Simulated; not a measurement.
In PBEsol in a plane-wave PAW code, Li in the hcp (Mg type) structure (P6_3/mmc) relaxes to a = 3.053 Å, c = 5.003 Å. Li has 12 nearest neighbours from 3.05 Å (anticuboctahedral).

Electronic character: metallic (no gap).

The bulk modulus is 13.7 GPa. The relaxed-ion elastic constants in GPa are C11 = 21.5, C12 = 13.1, C13 = 6.3, C33 = 28.7, C44 = 4.9. The elastic constants imply a Debye temperature near 380 K. The highest mode at Γ lies at 319 cm⁻¹.

The workflow started from a Materials Project entry (that database holds measured and hypothetical structures alike); the Crystallography Open Database files this formula in space group No. 194, but the cells were not matched. It is not the phase usual at ambient conditions (space group No. 229). The cell was relaxed with PBEsol under the symmetry of its start; whether a distortion lowers the energy is not shown. As this level gives no gap, shear constants depend on the k-mesh and smearing (Fermi–Dirac, 0.1 eV here). As this level gives no gap, phonon frequencies hold no LO–TO term and depend on the k-mesh and smearing (Fermi–Dirac, 0.1 eV here). Axis ratios of metals converge slowly with the k-mesh, so a and c are less sure than the volume.

Potentials: the earlier of the program's two PAW sets. The files were generated under PBE; for other functionals the program regenerates the frozen cores, and for LDA and PBEsol the local potential too.
